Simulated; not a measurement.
Input:

NbN in space group P-6m2 (No. 187; Nb on 1f, N on 1c), a = 2.9613 Å, b = 2.9613 Å, c = 2.8824 Å, α = 90.00°, β = 90.00°, γ = 120.00°.

This is the PBE-relaxed structure.

**Question.** All from plane-wave PAW PBE, unless another level is named. Give the electronic character.

**Answer.** metallic (no gap).

**Question.** What about the formation energy from the elements (no fitted shifts)?

**Answer.** -1.13 eV/atom.

**Question.** And the density of states at the Fermi level?

**Answer.** 0.10 states/eV per atom (mean over ±0.08 eV).

The workflow started from a Materials Project entry (that database holds measured and hypothetical structures alike); the Crystallography Open Database files this formula in space group No. 187, but the cells were not matched. It is not the phase usual at ambient conditions (space group No. 225). The cell was relaxed with PBE under the symmetry of its start; of distortions, only those at the zone centre were tested. No spin polarisation was allowed. The references are the lowest solids computed at this level, not always the standard phases (solids in place of the gases). Spin–orbit coupling is left out wherever it is not named.

Potentials: the later of the program's two PAW sets.
